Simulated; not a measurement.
Ta3N5 in space group Cmcm (No. 63; Pearson symbol oS32) at seven volumes, plane-wave PAW r²SCAN, shape and atoms relaxed at each. One row is withheld.

```json
[
 {"V (Å³/atom)": "11.634", "P (GPa)": "?", "gap on the k-mesh (eV)": "?"},
 {"V (Å³/atom)": "12.018", "P (GPa)": "18.23", "gap on the k-mesh (eV)": "1.58"},
 {"V (Å³/atom)": "12.401", "P (GPa)": "8.41", "gap on the k-mesh (eV)": "1.60"},
 {"V (Å³/atom)": "12.785", "P (GPa)": "0.00", "gap on the k-mesh (eV)": "1.61"},
 {"V (Å³/atom)": "13.168", "P (GPa)": "-7.17", "gap on the k-mesh (eV)": "1.62"},
 {"V (Å³/atom)": "13.552", "P (GPa)": "-13.22", "gap on the k-mesh (eV)": "1.63"},
 {"V (Å³/atom)": "13.935", "P (GPa)": "-18.20", "gap on the k-mesh (eV)": "1.63"}
]
```

Q: Fit the shown pressures and predict the withheld one.

A: P = (3/2)B₀(x^(7/2) − x^(5/2))[1 + (3/4)(B′ − 4)(x − 1)] with x = (V₀/V)^(2/3). Least squares on the six rows gives V₀ = 12.783 Å³/atom, B₀ = 257 GPa, B′ = 4.53. At V = 11.634, x = 1.0648 and P = 29.98 GPa. The run itself gave 29.66 GPa.

Q: Do the same for the gap.

A: A parabola in y = ln(V/V₀) gives E_g = 1.61 + (0.4)y + (-2)y² eV; at y = -0.0942 that is 1.56 eV. The run gave 1.56 eV.

The workflow started from a Materials Project entry (that database holds measured and hypothetical structures alike); the Crystallography Open Database files this formula in space group No. 63, but the cells were not matched. Whether it is the stable phase at ambient conditions was not checked. Symmetry was held in the r²SCAN relaxation; whether a distortion lowers the energy is not shown. No spin polarisation was allowed. Spin–orbit coupling is left out wherever it is not named.

Potentials: the later of the program's two PAW sets.
